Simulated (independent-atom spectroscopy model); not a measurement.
# Angle-resolved photoemission from 8.2 nm MoS₂ on SiC

Simulated: angle-resolved photoelectron peak ratio of a uniform film on a substrate, with effective attenuation lengths from TPP-2M inelastic mean free paths (nominal band gaps) corrected for elastic scattering by the single-scattering albedo, Dirac-Hartree-Slater cross sections, magic-angle geometry in the dipole approximation. Angles are from the surface normal. Film MoS₂ (4.79 g/cm³) on SiC (3.21 g/cm³), photon energy 1486.7 eV, peaks Mo 3p3/2 (film) and C 1s (substrate).

Attenuation lengths: 1.81 nm for the film peak in the film, 1.96 nm for the substrate peak in the film and 2.32 nm in the substrate.

The ratio is R = R∞·[1 − exp(−d/(L_f cos θ))]/exp(−d/(L_s cos θ)), with L_f and L_s the first two lengths and R∞ = 1.761 the ratio of the bulk signals, which holds the third.

| emission angle (°) | film/substrate ratio |
| --- | --- |
| 0 | 114 |
| 10 | 122 |
| 20 | 150 |
| 30 | 220 |
